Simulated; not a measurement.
Given:

Rb₂PtCl₆:
```cif
data_Cl6PtRb2
_chemical_formula_sum 'Rb2 Pt1 Cl6'
_space_group_name_H-M_alt 'P 1'
_space_group_IT_number 1
_cell_length_a 7.06201
_cell_length_b 7.06201
_cell_length_c 7.06201
_cell_angle_alpha 60.000
_cell_angle_beta 60.000
_cell_angle_gamma 60.000
loop_
_space_group_symop_operation_xyz
  'x, y, z'
loop_
_atom_site_label
_atom_site_type_symbol
_atom_site_fract_x
_atom_site_fract_y
_atom_site_fract_z
_atom_site_occupancy
Rb1 Rb 0.25000 0.25000 0.25000 1
Rb2 Rb 0.75000 0.75000 0.75000 1
Pt1 Pt 0.00000 0.00000 0.00000 1
Cl1 Cl 0.76617 0.23383 0.76617 1
Cl2 Cl 0.23383 0.76617 0.23383 1
Cl3 Cl 0.76617 0.23383 0.23383 1
Cl4 Cl 0.23383 0.76617 0.76617 1
Cl5 Cl 0.76617 0.76617 0.23383 1
Cl6 Cl 0.23383 0.23383 0.76617 1
```

This is the r²SCAN-relaxed structure.

Task: All from r²SCAN (plane waves, PAW), unless another level is named. Estimate the gap with spin–orbit coupling.

Result: 1.99 eV.

Task: What about the formation energy from the elements (no fitted shifts)?

Result: -1.42 eV/atom.

Task: What about the electron effective mass?

Result: 0.66, 0.80, 0.80 mₑ (principal values).

Task: Give the hole effective mass with spin–orbit coupling.

Result: 2.2, 4.4, 4.4 mₑ (principal values).

Task: Next, the HSE06 gap on the r²SCAN cell?

Result: 3.26 eV.

Task: Next, the valence-band maximum?

Result: at X.

Space group Fm-3m. The workflow started from a Materials Project entry (that database holds measured and hypothetical structures alike); the Crystallography Open Database files this formula in space group No. 225, but the cells were not matched. Whether it is the stable phase at ambient conditions was not checked. Symmetry was held in the r²SCAN relaxation; whether a distortion lowers the energy is not shown. No spin polarisation was allowed. The references are the lowest solids computed at this level, not always the standard phases (solids in place of the gases). Spin–orbit coupling is left out wherever it is not named.

Potentials: the later of the program's two PAW sets.
